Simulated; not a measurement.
K2O:
```yaml
crystal:
  lattice:
    - [0.00000, 3.09150, 3.09150]
    - [3.09150, 0.00000, 3.09150]
    - [3.09150, 3.09150, 0.00000]
  atoms:
    - { symbol: K, position: [0.75000, 0.75000, 0.75000] }
    - { symbol: K, position: [0.25000, 0.25000, 0.25000] }
    - { symbol: O, position: [0.00000, 0.00000, 0.00000] }
```

Relaxed with LDA.

Question: Which orbitals make up the states near the band edges in plane-wave PAW LDA?

Answer: Top 1 eV of the valence band: O 2p 89 %. Bottom 1 eV of the conduction band: K 4s 65 %, O 2s 12 %, O 2p 10 %, K 3s 5 %, outside the projected shells 6 %. Projections are on Löwdin-orthogonalised atomic valence shells; empty p or d shells of many metals are not among them.

Question: Tabulate the density of states.

Answer: States/eV per cell of 3 atoms, in 0.25 eV bins, energy from the valence-band maximum.

```csv
E (eV),total,O 2p,K 4s,K 3p
-7.85,0.00,0.00,0.00,0.00
-7.60,0.00,0.00,0.00,0.00
-7.35,0.00,0.00,0.00,0.00
-7.10,0.00,0.00,0.00,0.00
-6.85,0.00,0.00,0.00,0.00
-6.60,0.00,0.00,0.00,0.00
-6.35,0.00,0.00,0.00,0.00
-6.10,0.00,0.00,0.00,0.00
-5.85,0.00,0.00,0.00,0.00
-5.60,0.00,0.00,0.00,0.00
-5.35,0.00,0.00,0.00,0.00
-5.10,0.00,0.00,0.00,0.00
-4.85,0.00,0.00,0.00,0.00
-4.60,0.00,0.00,0.00,0.00
-4.35,0.00,0.00,0.00,0.00
-4.10,0.00,0.00,0.00,0.00
-3.85,0.00,0.00,0.00,0.00
-3.60,0.00,0.00,0.00,0.00
-3.35,0.00,0.00,0.00,0.00
-3.10,0.00,0.00,0.00,0.00
-2.85,0.00,0.00,0.00,0.00
-2.60,0.00,0.00,0.00,0.00
-2.35,0.00,0.00,0.00,0.00
-2.10,0.00,0.00,0.00,0.00
-1.85,0.00,0.00,0.00,0.00
-1.60,0.00,0.00,0.00,0.00
-1.35,0.00,0.00,0.00,0.00
-1.10,0.00,0.00,0.00,0.00
-0.85,2.67,2.11,0.34,0.01
-0.60,5.14,4.32,0.50,0.07
-0.35,9.84,8.97,0.22,0.15
-0.10,6.35,5.94,0.04,0.11
0.15,0.00,0.00,0.00,0.00
0.40,0.00,0.00,0.00,0.00
0.65,0.00,0.00,0.00,0.00
0.90,0.00,0.00,0.00,0.00
1.15,0.00,0.00,0.00,0.00
1.40,0.00,0.00,0.00,0.00
1.65,0.00,0.00,0.00,0.00
1.90,0.00,0.00,0.00,0.00
2.15,0.03,0.00,0.02,0.00
2.40,0.07,0.00,0.05,0.00
2.65,0.11,0.01,0.07,0.00
2.90,0.16,0.02,0.10,0.00
3.15,0.38,0.04,0.15,0.01
3.40,2.35,0.10,0.68,0.02
3.65,3.69,0.39,1.54,0.07
3.90,1.18,0.15,0.59,0.02
4.15,0.04,0.01,0.02,0.00
4.40,0.00,0.00,0.00,0.00
4.65,0.00,0.00,0.00,0.00
4.90,0.00,0.00,0.00,0.00
5.15,0.13,0.00,0.02,0.00
5.40,1.03,0.01,0.09,0.00
5.65,1.67,0.03,0.18,0.01
5.90,1.72,0.04,0.28,0.01
6.15,2.26,0.07,0.43,0.01
6.40,4.55,0.13,1.10,0.01
6.65,3.93,0.09,0.73,0.01
6.90,3.62,0.07,0.66,0.01
```

Space group Fm-3m (anti-fluorite). The cell was relaxed with LDA under the symmetry of its start; phonons on a q-mesh show no instability.

Potentials: the later of the program's two PAW sets.
